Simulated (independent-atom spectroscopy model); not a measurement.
Model calculation of the specular X-ray reflectivity by Parratt recursion with Névot-Croce roughness and Henke factors; no beam divergence or background; θ is the grazing angle of incidence, not 2θ. Photon energy 8047.8 eV (λ = 1.5406 Å).

Q: A film of Ga₂O₃ lies on Si (density 2.33 g/cm³, roughness 0.34 nm). What thickness, density and surface roughness give this curve?

```tsv
θ (°)	log₁₀ R
0.1	-0.01
0.15	-0.01
0.2	-0.02
0.25	-0.13
0.3	-0.28
0.35	-0.49
0.4	-0.76
0.45	-1.10
0.5	-1.54
0.55	-2.10
0.6	-2.75
0.65	-2.73
0.7	-2.47
0.75	-2.36
0.8	-2.35
0.85	-2.44
0.9	-2.60
0.95	-2.84
1	-3.18
1.05	-3.60
1.1	-3.83
1.15	-3.63
1.2	-3.42
1.25	-3.30
1.3	-3.28
1.35	-3.33
1.4	-3.45
1.45	-3.65
1.5	-3.92
1.55	-4.24
1.6	-4.42
1.65	-4.28
1.7	-4.09
1.75	-3.97
1.8	-3.92
1.85	-3.95
1.9	-4.04
1.95	-4.19
2	-4.40
2.05	-4.65
2.1	-4.81
2.15	-4.76
2.2	-4.62
2.25	-4.50
2.3	-4.44
2.35	-4.44
2.4	-4.50
2.45	-4.61
2.5	-4.77
2.55	-4.96
```

A: The curve was made with thickness 8.49 nm, density 5.73 g/cm³ and roughness 0.1 nm. In a fit the fringe spacing fixes the thickness, the fringe contrast, and the critical angle where the film's is the higher one, the density, and the decay at high angle the roughness. Three successive clear minima on this grid, from 1.1° to 2.1°, give λ/(2Δsin θ) ≈ 8.8 nm without a refraction correction.
